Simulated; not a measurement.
A generated cell, not matched to a known phase here, of NbRu: P2/m (No. 10), mP6; a = 4.5572 Å, b = 3.0361 Å, c = 6.8798 Å, α = γ = 90.00°, β = 102.94°; Nb 2m (0.309, 0.000, 0.677); Nb 1a (0.000, 0.000, 0.000); Ru 1e (0.500, 0.500, 0.000); Ru 2n (0.206, 0.500, 0.348). Calculation: PBEsol (plane waves to 420 eV, PAW, scalar-relativistic). Element references, the lowest calculated here: Nb (Im-3m), Ru (P6₃/mmc).

Total energies (eV/atom, σ → 0; comparable only within this code, potentials and settings):

```
phase         E (eV/atom)
------------  -----------
NbRu (P2/m)     -5156.170
Nb (Im-3m)      -4495.455
Ru (P6₃/mmc)    -5816.504
```

**Question.** What is the formation energy of this P2/m form of NbRu from the elements?

**Answer.** E_f = -5156.170 − [1 × (-4495.455) + 1 × (-5816.504)] / 2 = -0.19 eV/atom (-0.4 eV per formula unit).

A lower structure of this composition may exist.

Static energies, no anion corrections, no zero-point energy. Values are rounded to 0.01 eV/atom. Not shown to be the ambient phase of their composition (a lower form may be missing, and a cell relaxed within its start's symmetry can be a saddle point): NbRu (P2/m). The compounds carry no spin polarisation.
